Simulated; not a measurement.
Mg2Si (antifluorite type, space group Fm-3m)

```
CELL_PARAMETERS angstrom
      0.00000     3.16894     3.16894
      3.16894     0.00000     3.16894
      3.16894     3.16894     0.00000
ATOMIC_POSITIONS crystal
  Si 0.00000 0.00000 0.00000
  Mg 0.25000 0.25000 0.25000
  Mg 0.75000 0.75000 0.75000
```

Two coordinates are scanned: the volume, and the ratio of the stretch along z (the conventional c axis) to the stretch across it. Atoms keep their fractional coordinates.

Method: r2SCAN (plane waves to 500 eV, PAW, scalar-relativistic). k mesh 9×9×9 (Γ-centred), Fermi-Dirac smearing 0.05 eV. The energy includes the smearing's −TS. Mg2Si was relaxed with its symmetry unable to fall.

Changes of ΔE (eV/atom) from the point V/V₀ = 1.000, (c/a)/(c/a)₀ = 1.000 when one coordinate moves alone (two changes are said to add if the coupling is within 5 % of the smaller one, nearly so within 20 %):

| point | change |
|---|---|
| V/V₀ = 1.000, (c/a)/(c/a)₀ = 0.920 | 0.03162 |
| V/V₀ = 1.000, (c/a)/(c/a)₀ = 0.960 | 0.00765 |
| V/V₀ = 0.960, (c/a)/(c/a)₀ = 1.000 | 0.00661 |
| V/V₀ = 0.980, (c/a)/(c/a)₀ = 1.000 | 0.00160 |
| V/V₀ = 1.020, (c/a)/(c/a)₀ = 1.000 | 0.00148 |
| V/V₀ = 1.040, (c/a)/(c/a)₀ = 1.000 | 0.00575 |
| V/V₀ = 1.000, (c/a)/(c/a)₀ = 1.040 | 0.00718 |
| V/V₀ = 1.000, (c/a)/(c/a)₀ = 1.080 | 0.02788 |

Q: What is the change at V/V₀ = 0.980, (c/a)/(c/a)₀ = 1.040, where both move, and how far is it from the sum?

A: The sum of the single changes is 0.00160 + (0.00718) = 0.00878; the calculation gives 0.00882, so they add (within 5 % of the smaller single change).

Q: What is the change at V/V₀ = 1.020, (c/a)/(c/a)₀ = 0.920, where both move, and how far is it from the sum?

A: The sum of the single changes is 0.00148 + (0.03162) = 0.03310; the calculation gives 0.03289, so the coupling contributes -0.00021 (under 20 % of the smaller single change, nearly additive).

Q: What is the change at V/V₀ = 0.960, (c/a)/(c/a)₀ = 0.920, where both move, and how far is it from the sum?

A: The sum of the single changes is 0.00661 + (0.03162) = 0.03823; the calculation gives 0.03861, so the coupling contributes 0.00038 (under 20 % of the smaller single change, nearly additive).

(A scan under strain: stresses follow from slopes of the energy per volume, elastic moduli from its curvatures.)
